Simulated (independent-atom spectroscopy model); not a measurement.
# Ba₂TbSbO₆: electron backscattering and penetration

Material: Ba₂TbSbO₆, density 7.166 g/cm³ (from a cell in the Crystallography Open Database). Monte Carlo simulation with 6000 electron tracks, free-atom Dirac elastic cross sections and the Joy-Luo stopping power; no straggling, secondaries or channelling.

Beam tilt 0° from the normal.

```
beam (keV)  backscatter coefficient  mean exit energy / beam energy  depth holding 99 % of tracks (nm)  median deposition depth (nm)  radius holding 90 % of exits (nm)
         2                     0.35                            0.70                                 43                            12                                 20
         3                     0.34                            0.72                                 76                            22                                 33
         7                     0.36                            0.73                                260                            75                                130
```

Run: 0.52 s of CPU time on 1 thread of Intel(R) Xeon(R) Processor @ 2.60GHz (shared host), peak memory 0.87 GiB.
